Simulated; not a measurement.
Nb$_{2}$OTe$_{2}$:
```yaml
crystal:
  lattice:
    - [4.16574, 0.00000, 0.00000]
    - [0.00000, 4.16574, 0.00000]
    - [0.00000, 0.00000, 34.00000]
  atoms:
    - { symbol: O, position: [0.00000, 0.00000, 0.50000] }
    - { symbol: Nb, position: [0.50000, 0.00000, 0.50000] }
    - { symbol: Nb, position: [0.00000, 0.50000, 0.50000] }
    - { symbol: Te, position: [0.50000, 0.50000, 0.56028] }
    - { symbol: Te, position: [0.50000, 0.50000, 0.43972] }
```
The layer is periodic in x and y and isolated along z.

In-plane strain on the PBE-relaxed layer, atoms relaxed; DFT-PBE with PAW potentials. Strained cells keep their symmetry and size, so buckling under compression is not allowed; words on stability below refer to the unstrained layer.

| strain x / y (%) | ΔE (meV/atom) | tension xx (N/m) | tension yy (N/m) | thickness (Å) | work function (eV) |
|---|---|---|---|---|---|
| -4 / -4 | 69.7 | -9.10 | -9.10 | 4.24 | 4.27 |
| -2 / -2 | 15.9 | -3.93 | -3.93 | 4.18 | 4.37 |
| -1 / 0 | 1.7 | -1.56 | -0.20 | 4.12 | 4.41 |
| 0 / 0 | 0.0 | 0.00 | 0.00 | 4.10 | 4.41 |
| 1 / 0 | 1.6 | 1.45 | 0.18 | 4.08 | 4.41 |
| 2 / 2 | 13.9 | 3.11 | 3.11 | 4.02 | 4.42 |
| 4 / 4 | 53.6 | 5.66 | 5.66 | 3.95 | 4.49 |

Space group P4/mmm (V2Se2O-type). The layer was typed in or built on a layer type; whether it exists free-standing was not checked. The cell was relaxed with PBE under the symmetry of its start. At this level the flat layer is dynamically unstable (imaginary phonons). The workflow began spin-polarised and lost its moments. Scalar-relativistic: spin–orbit coupling is off unless named, which matters more the heavier the elements.

Potentials: the later of the program's two PAW sets.
